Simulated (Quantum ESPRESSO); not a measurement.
Field gradients of Al$_{3}$GaN$_{4}$ from a PBE PAW density (pw.x of a modified build of Quantum ESPRESSO, JTH datasets) with the all-electron reconstruction of Petrilli and co-workers, 25 Ha, k-mesh 5×5×5 through Γ:

```
CELL_PARAMETERS angstrom
      4.40144     0.00000     0.00000
      0.00000     4.40144     0.00000
      0.00000     0.00000     4.40144
ATOMIC_POSITIONS crystal
  Al 0.50000 0.50000 0.00000
  Al 0.00000 0.50000 0.50000
  Al 0.50000 0.00000 0.50000
  Ga 0.00000 0.00000 0.00000
  N  0.74416 0.74416 0.25584
  N  0.74416 0.25584 0.74416
  N  0.25584 0.25584 0.25584
  N  0.25584 0.74416 0.74416
```
The cell comes from the Materials Project (a computed structure). It is Al3GaN4 in P-43m; whether this form has been observed was not checked. Stability against distortions was not tested.

Vzz is the sum of three terms, each taken along its main axis: the smooth valence density, the ions (nucleus and frozen core) with the augmentation charges of all other spheres, and the all-electron minus smooth density in the atom's own sphere. The split hangs on the datasets.  Cores are frozen. Against all-electron runs on small test molecules, this scheme's |Vzz| missed by −7 % on Al, under 1 % on N.

| site | smooth valence density | ions and other spheres | own sphere | Vzz (a.u.) |
|---|---|---|---|---|
| Al (atoms 1, 2, 3) | -0.013 | 0.007 | [?] | [?] |
| N (atoms 5, 6, 7, 8) | 0.048 | 0.040 | [?] | [?] |

**Question.** What belongs in the gaps?

**Answer.** 
- Al (atoms 1, 2, 3), own sphere: -0.035
- Al (atoms 1, 2, 3), Vzz (a.u.): -0.041
- N (atoms 5, 6, 7, 8), own sphere: 0.110
- N (atoms 5, 6, 7, 8), Vzz (a.u.): 0.198
